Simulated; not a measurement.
Eu (diamond, Fd-3m) at seven volumes, DFT-PBE with PAW potentials, scaled uniformly. One row is withheld.

| V (Å³/atom) | P (GPa) |
|---|---|
| 64.474 | ? |
| 66.600 | 0.20 |
| 68.725 | 0.10 |
| 70.851 | 0.00 |
| 72.976 | -0.08 |
| 75.102 | -0.15 |
| 77.227 | -0.22 |

Task: Fit the shown pressures and predict the withheld one.

Result: P = (3/2)B₀(x^(7/2) − x^(5/2))[1 + (3/4)(B′ − 4)(x − 1)] with x = (V₀/V)^(2/3). Least squares on the six rows gives V₀ = 70.937 Å³/atom, B₀ = 2.9 GPa, B′ = 2.86. At V = 64.474, x = 1.0658 and P = 0.32 GPa. The run itself gave 0.29 GPa.

A made-up cell: these elements were put on the sites of a structure type; neither database checked (COD, Materials Project) lists it. It is not the phase usual at ambient conditions (space group No. 229). The PBE relaxation kept the symmetry of its start; whether a distortion lowers the energy is not shown. Spin order of the final state: ferromagnetic, chosen from 4 collinear starts compared on coarse meshes (ties went to the first, and starts can fall back to one state), not a proven ground state. The 4f shell is in the valence, and the state reached may lie above the lowest one. No Hubbard U is applied. Scalar-relativistic: spin–orbit coupling is off unless named, which matters more the heavier the elements.

Potentials: the later of the program's two PAW sets.
